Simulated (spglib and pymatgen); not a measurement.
# Gd2O3 structure problem

An unreduced description of a crystal follows.

```cif
data_Gd2O3
_chemical_formula_sum 'Gd2 O3'
_space_group_name_H-M_alt 'P 1'
_space_group_IT_number 1
_cell_length_a 6.97443
_cell_length_b 3.72853
_cell_length_c 5.89413
_cell_angle_alpha 90.000
_cell_angle_beta 32.317
_cell_angle_gamma 105.504
loop_
_space_group_symop_operation_xyz
  'x, y, z'
loop_
_atom_site_label
_atom_site_type_symbol
_atom_site_fract_x
_atom_site_fract_y
_atom_site_fract_z
_atom_site_occupancy
Gd1 Gd 0.13270 0.13220 0.08197 1
Gd2 Gd 0.46603 0.79886 0.25287 1
O1 O 0.46603 0.79886 0.85506 1
O2 O 0.13270 0.13220 0.47978 1
O3 O 0.79937 0.46553 0.16742 1
```

Q: What is the symmetry of this crystal? Give space group, standard cell and sites.

A: Trigonal, point group -3m, Pearson symbol hP5; the primitive cell holds 5 atoms. Sites, in one of the equivalent choices of origin:

Space group P-3m1 (No. 164); a = b = 3.7285 Å, c = 5.8941 Å, α = β = 90.00°, γ = 120.00°

```
atom  site  symmetry       x       y       z
----  ----  --------  ------  ------  ------
Gd      2d       3m.  0.3333  0.6667  0.2479
O       1a      -3m.  0.0000  0.0000  0.0000
O       2d       3m.  0.6667  0.3333  0.3543
```

Structure: Materials Project mp-20470, relaxed with DFT. Worked out with spglib and pymatgen to 0.01 Å.
